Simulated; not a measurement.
CsI (CsCl type, Pm-3m) at seven volumes, PBEsol in a plane-wave PAW code, scaled uniformly. One row is withheld.

| V (Å³/atom) | P (GPa) | gap on the k-mesh (eV) |
|---|---|---|
| 41.657 | 1.55 | 3.85 |
| 43.030 | 0.93 | 3.91 |
| 44.404 | 0.42 | 3.95 |
| 45.777 | 0.00 | 3.85 |
| 47.150 | -0.35 | 3.75 |
| 48.523 | ? | ? |
| 49.897 | -0.88 | 3.58 |

Problem. Fit the shown pressures and predict the withheld one.

Solution. P = (3/2)B₀(x^(7/2) − x^(5/2))[1 + (3/4)(B′ − 4)(x − 1)] with x = (V₀/V)^(2/3). Least squares on the six rows gives V₀ = 45.772 Å³/atom, B₀ = 12.8 GPa, B′ = 5.30. At V = 48.523, x = 0.9618 and P = -0.64 GPa. The run itself gave -0.64 GPa.

Problem. Do the same for the gap.

Solution. A parabola in y = ln(V/V₀) gives E_g = 3.86 + (-1.8)y + (-19)y² eV; at y = 0.0584 that is 3.69 eV. The run gave 3.66 eV. A parabola suits the gap poorly here: the gap rises up to 44.404 Å³/atom and then falls steadily from 45.777 on, a kink that marks a change of band edge. A fit to the rows on the expanded side alone is the sounder choice.

The cell was relaxed with PBEsol under the symmetry of its start. Scalar-relativistic: spin–orbit coupling is off unless named, which matters more the heavier the elements.

Potentials: the later of the program's two PAW sets.
